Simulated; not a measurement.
BP:
```yaml
crystal:
  lattice:
    - [3.26457, 0.00000, 0.00000]
    - [-1.63228, 2.82720, 0.00000]
    - [0.00000, 0.00000, 6.97688]
  atoms:
    - { symbol: B, position: [0.50000, 0.00000, 0.50000] }
    - { symbol: B, position: [0.00000, 0.50000, 0.16667] }
    - { symbol: B, position: [0.50000, 0.50000, 0.83333] }
    - { symbol: P, position: [0.50000, 0.00000, 0.00000] }
    - { symbol: P, position: [0.00000, 0.50000, 0.66667] }
    - { symbol: P, position: [0.50000, 0.50000, 0.33333] }
```

Relaxed with r²SCAN+D4.

### Question
Give charges and volumes of the independent atoms from Bader basins, DFT-r²SCAN+D4 with PAW potentials.

### Answer


```json
[
 {"atom": "B1", "Bader charge (e)": "+0.48", "Bader volume (Å³)": "6.7"},
 {"atom": "P4", "Bader charge (e)": "-0.48", "Bader volume (Å³)": "14.8"}
]
```

Space group P6_222. The start of the workflow was typed in or built on a structure type; neither database checked (COD, Materials Project) lists it. It is not the phase usual at ambient conditions (space group No. 216). The r²SCAN+D4 relaxation kept the symmetry of its start; whether a distortion lowers the energy is not shown.

Potentials: the later of the program's two PAW sets.
